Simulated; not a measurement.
**Calculated with an electronic-structure code: YRh, settings compared**

input.yaml:

```yaml
crystal:
  lattice:
    - [0.0, 2.729728, 2.729728]
    - [2.729728, 0.0, 2.729728]
    - [2.729728, 2.729728, 0.0]
  atoms:
    - { symbol: "Y", position: [0.5, 0.5, 0.5] }
    - { symbol: Rh, position: [0.0, 0.0, 0.0] }
  symmetry: { tolerance: 0.0003 }
kpoints:
  mp_grid: { grid: [6, 6, 6], shift: [0, 0, 0] }
magnetization:
  spin_polarized: false
scf:
  occupations: { method: fermi_dirac }
hamiltonian:
  pseudopotentials: { kind: paw }
  xc: pbe
basis:
  ecutwfc: 420
output:
  forces: true
  stress: true
  eigenvalues: true
  write_density: true
  write_potential: true
  elf: true
  volumetric_format: npy
```

Run with:

```bash
dft run input.yaml --threads 1 --pin off --max-ram 2560MiB --backend cpu --events-out ev --progress --plain --runs-dir out
```

Origin of the cell: a known structure type with other elements, at an estimated volume, so it need not be a known compound.

The smearing width isn't typed, so it takes its default of 0.1 eV.

Output of this run (shortened):

```
Pseudopotentials: kind: paw
Pseudopotential: Y, paw, valence charge 11, recommended cutoff 420 eV (normal), Y.paw
Pseudopotential: Rh, paw, valence charge 17, recommended cutoff 420 eV (normal), Rh.paw
Functional definition: PBE
  exchange = pbe_x(kappa = kappa, mu = beta*pi^2/3)
  correlation = pbe_c(beta = beta)
Crystal: 2 atoms, lattice volume = 40.681 Å³
Basis set: ecut = 420 eV, 821 PW (Γ), exchange–correlation on 54×54×54 points (8 copies of the dense FFT grid, shifted against one another)
Bands: 18, of which v1, the nominal top of the filled ones, is band 14 counted from 1 (13 counted from 0)
Symmetry: 48 space group operations
Space group: Fm-3m (ITA 225), of the structure as read, at distance tolerance 1.0e-3 Å
k-points: 16 of 216
[… 4 lines left out …]
Initial density: superposition of atomic densities (neutral atoms: chi_scale 0, normalization atom), corrected by the library's trained network
Functional: x = pbe(κ = 0.804, μ = 0.219515), c = pbe(β = 0.066725)
SCF iter   1: F=—  HF=-10252.514299 eV  Δρ=3.12e-3  dr2=1.71e-3
SCF iter   2: F=—  HF=-10252.515535 eV  Δρ=1.43e-3  dr2=1.61e-4
SCF iter   3: F=—  HF=-10252.515482 eV  Δρ=3.95e-4  dr2=1.21e-5
SCF iter   4: F=—  HF=-10252.515473 eV  Δρ=2.04e-5  dr2=4.35e-8
SCF iter   5: F=-10252.515473 eV  HF=-10252.515473 eV  Δρ=5.72e-6  dr2=3.06e-9
SCF iter   6: F=-10252.515473 eV  HF=-10252.515473 eV  Δρ=5.81e-7  dr2=9.64e-11
SCF 1 converged in 6 iterations: F = -10252.515473 eV  dr2 = 9.64e-11
SCF converged after 6 iterations
Free energy (F): -10252.515473 eV
Harris-Foulkes:  -10252.515473 eV  (|F-HF|=6.91e-11)
Internal energy: -10252.506028 eV  (E = F + TS)
E sigma→0 (E₀):  -10252.510750 eV
Entropy (-TS):   -0.009446 eV (-4.723 meV/atom)
Fermi energy:    14.719290 eV
--- Per-component energies (eV) ---
  E_band       = -252.317204
  E_kinetic    = 888.127898
  E_local      = -2703.189349  (includes V_loc(G=0)·N_el)
  E_nonlocal   = 411.140080
  E_hartree    = 980.962939
  E_xc         = -397.544273
  E_vxc        = -480.693096  (∫ρ·V_xc dr)
  E_paw        = -6415.487515  (= ΣΔE_a)
  E_vpaw       = -329.628951  (= ΣTr[D̂ρ^β])
  E_aug_tail   = 0.000873  (compensation charges beyond the density's cutoff)
  E_ewald      = -3016.516682
  E_smearing   = -0.009446  (= −TS)
  Σ components = -10252.515473   (vs F -10252.515473, Δ=0.00e0)
--- Forces (eV/Å), atoms counted from 1 ---
  atom   1  Y      0.000000    -0.000000    -0.000000
  atom   2  Rh    -0.000000    -0.000000     0.000000
  max |Σ_I F_I| component: 0.0 eV/Å
--- Stress (GPa, compression-positive) ---
       10.175692      -0.000000       0.000000
        0.000000      10.175692       0.000000
        0.000000       0.000000      10.175692
  P = ⅓ Tr σ = 10.1757 GPa (101.757 kbar)
```

The same input was run again with these changes:

1. `scf.mixing.algorithm` default → broyden; `scf.mixing.beta` default → 0.3; `scf.mixing.ndim` default → 16
2. `scf.n_extra_bands` default → 4; `scf.occupations.method` fermi_dirac → cold; `scf.occupations.width` default → 0.1
3. `scf.eigensolver.kind` default → davidson; `hamiltonian.xc` pbe → revpbe
4. `magnetization` { spin_polarized: false } → { spin_polarized: true, initial_magnetization: 1 }; `scf.max_iter` default → 100; typed moments: none

| run | end | SCF iterations | P (GPa) | max force component (eV/Å) | moment (μB) | ΔE(σ→0) (meV/atom) |
| --- | --- | --- | --- | --- | --- | --- |
| base | converged | 6 | 10.18 | 0.000 | – | 0 |
| 1 | converged | 7 | 10.18 | 0.000 | – | 0.00 |
| 2 | converged | 7 | 10.19 | 0.000 | – | -1.31 |
| 3 | converged | 6 | 12.16 | 0.000 | – | – |
| 4 | converged | 11 | 10.18 | 0.000 | 0.00 | 0.00 |

Energies are compared only where functional, datasets, charge and starting cell are the same.

Run 4: a starting moment was lost.

The base run took 0.7 s of wall time on 1 CPU thread(s) of a shared host, from the program's own first density.
